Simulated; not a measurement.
TiRh (L1₀ or tetragonal B2, P4/mmm) at seven volumes, the unnamed program at the PBE level (PAW), shape and atoms relaxed at each. One row is withheld.

```json
[
 {"V (Å³/atom)": "13.634", "P (GPa)": "22.04"},
 {"V (Å³/atom)": "14.084", "P (GPa)": "?"},
 {"V (Å³/atom)": "14.533", "P (GPa)": "6.19"},
 {"V (Å³/atom)": "14.983", "P (GPa)": "0.01"},
 {"V (Å³/atom)": "15.432", "P (GPa)": "-5.24"},
 {"V (Å³/atom)": "15.882", "P (GPa)": "-9.69"},
 {"V (Å³/atom)": "16.331", "P (GPa)": "-13.46"}
]
```

Problem. Fit the shown pressures and predict the withheld one.

Solution. P = (3/2)B₀(x^(7/2) − x^(5/2))[1 + (3/4)(B′ − 4)(x − 1)] with x = (V₀/V)^(2/3). Least squares on the six rows gives V₀ = 14.983 Å³/atom, B₀ = 189 GPa, B′ = 4.44. At V = 14.084, x = 1.0421 and P = 13.42 GPa. The run itself gave 13.47 GPa.

The workflow started from an entry of the Crystallography Open Database (COD). Its standing as an ambient phase is unchecked. The cell was relaxed with PBE under the symmetry of its start; its stability against distortions is not shown here. The run is not spin-polarised.

Potentials: the later of the program's two PAW sets.
